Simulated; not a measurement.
Starting cell, KYO2 (space group R-3m):

```
KYO2
1.0
    1.71830     0.99206     6.14779
   -1.71830     0.99206     6.14779
    0.00000    -1.98412     6.14779
K Y O
1 1 2
Direct
  0.00000   0.00000   0.00000
  0.50000   0.50000   0.50000
  0.22888   0.22888   0.22888
  0.77112   0.77112   0.77112
```

In this cell atom 3 (O, nearest neighbour Y at 2.292 Å; its periodic images, 3.4 Å or more away, move with it) is moved by s along Cartesian z, unit vector (0.000, 0.000, 1.000); all other atoms and the cell stay fixed.

All values below come from PBEsol (plane waves to 420 eV, PAW, scalar-relativistic). k mesh 9×9×9 (Γ-centred), Fermi-Dirac smearing 0.05 eV. Energies are smeared free energies. KYO2 is run without spin polarisation. KYO2 was relaxed with its symmetry unable to fall. This structure of KYO2 comes from the Materials Project and wasn't matched to a measured cell, so whether it has been observed is unchecked. ΔE is measured from the undisplaced structure.

```tsv
s (Å)	ΔE (meV/cell)
-0.690	2094
-0.552	1384
-0.414	792
-0.276	354
-0.138	88
0.000	0
0.138	85
0.276	334
0.414	732
0.552	1269
0.690	1931
```

Task: What force constant k = d²E/ds² at s = 0 does the table give?

Result: 9.1 eV/Å². It is the second difference of the nearest points, corrected with the next pair.

Task: With k = 9.13 eV/Å² from the forces, is the well harmonic out to s = 0.690 Å?

Result: ½ks² = 2173 meV/cell against the computed 1931 meV/cell, so the well is softer than harmonic there.

(A displaced cell: forces are minus the slopes of the energy, force constants its curvatures, and phonons follow from these.)
